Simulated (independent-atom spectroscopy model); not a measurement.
Calculated: angle-resolved photoelectron peak ratio of a uniform film on a substrate, with effective attenuation lengths from TPP-2M inelastic mean free paths (nominal band gaps) corrected for elastic scattering by the single-scattering albedo, Dirac-Hartree-Slater cross sections, magic-angle geometry in the dipole approximation. Angles are from the surface normal. Film BN (2.02 g/cm³) on Al₂O₃ (3.95 g/cm³), photon energy 1253.6 eV, peaks N 1s (film) and O 1s (substrate).

Attenuation lengths: 2.34 nm for the film peak in the film, 2.04 nm for the substrate peak in the film and 1.62 nm in the substrate.

Q: The model is R = R∞·[1 − exp(−d/(L_f cos θ))]/exp(−d/(L_s cos θ)), with L_f and L_s the lengths of the film and substrate peaks in the film, and R∞ = 0.6345 the ratio of the two bulk signals. How thick is the film?

```tsv
emission angle (°)	film/substrate ratio
0	1.63
10	1.68
20	1.84
30	2.16
40	2.78
45	3.32
50	4.15
55	5.53
```

A: d = 2.7 nm. At normal emission 1 − exp(−d/L_f) = 0.685 and exp(−d/L_s) = 0.266, which gives R ≈ 1.63.
